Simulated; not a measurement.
How much do the gradients of ZrZnS₃O₁₂ depend on the method?

Cell: a computed structure from the Materials Project (it need not be an observed phase), atoms as given.

Space group R3c:H (No. 161); a = 8.8478, c = 22.7301 Å, γ = 120.00°.

```
site  Wyckoff  site symmetry       x       y       z
  Zr       6a             3.  0.0000  0.0000  0.3557
  Zn       6a             3.  0.0000  0.0000  0.6468
   S      18b              1  0.6201  0.6600  0.4156
 O11      18b              1  0.1805  0.9697  0.6970
 O17      18b              1  0.8214  0.0311  0.3025
 O23      18b              1  0.2001  0.1770  0.5921
 O29      18b              1  0.7967  0.8225  0.4086
```

One atom of each set is listed; the run and its k-mesh use a cell of 34 atoms with edges of 9.14, 9.14, 9.14 Å.

First run. Computed with an electronic-structure code: DFT, PBE, plane waves and PAW, scalar-relativistic, 420 eV cutoff, Γ-centred 3×3×3 k-points, Fermi–Dirac smearing 0.02 eV.

```json
{"site": "Zr", "V_zz (10²¹ V/m²)": "1.60", "η": "0.00"}
{"site": "Zn", "V_zz (10²¹ V/m²)": "0.54", "η": "0.00"}
{"site": "S", "V_zz (10²¹ V/m²)": "-3.32", "η": "0.27"}
{"site": "O11", "V_zz (10²¹ V/m²)": "14.47", "η": "0.08"}
{"site": "O17", "V_zz (10²¹ V/m²)": "14.24", "η": "0.04"}
{"site": "O23", "V_zz (10²¹ V/m²)": "14.53", "η": "0.10"}
{"site": "O29", "V_zz (10²¹ V/m²)": "14.11", "η": "0.07"}
```

Second run. The same atoms and settings, except that the functional is r2SCAN and the cutoff is 500 eV.

Question: Given the first result, estimate the second.

Answer: 

```tsv
site	V_zz	η	change of V_zz
Zr	1.55	0.00	-0.05
Zn	0.53	0.00	-0.01
S	-3.53	0.32	-0.21
O11	14.79	0.08	+0.32
O17	14.68	0.04	+0.44
O23	14.92	0.10	+0.39
O29	14.58	0.07	+0.47
```

The largest change of V_zz is on O29, from 14.11 to 14.58. In per cent, |V_zz| changes by -4 on Zr, -1 on Zn, +6 on S, +2 to +3 on O (all sites that start above 0.5).

Without spin–orbit coupling (the program notes it for Zr) the gradients can shift by some per cent, and by up to a factor of two, as the program warns.
For the first run: The largest force is 0.4 eV/Å, so the atoms aren't at the calculated equilibrium and relaxing them would move these values.
For the second run: The largest force is 0.6 eV/Å, so the atoms aren't at the calculated equilibrium and relaxing them would move these values. With these PAW files V_zz is typically within 2 to 3 % of all-electron values, but misses above 10 % occur on Zn.

Run times: of two timed runs behind this (inputs of 34 atoms), the shorter took 1.7 min of wall time and the longer 3.2 min, on one thread of Arm Neoverse V1. Launch command: `dft run input.yaml --threads 1 --pin off --max-ram 2560MiB --backend cpu --events-out ev --progress --plain --runs-dir out`. The hosts were shared with other jobs. The program was a development build.
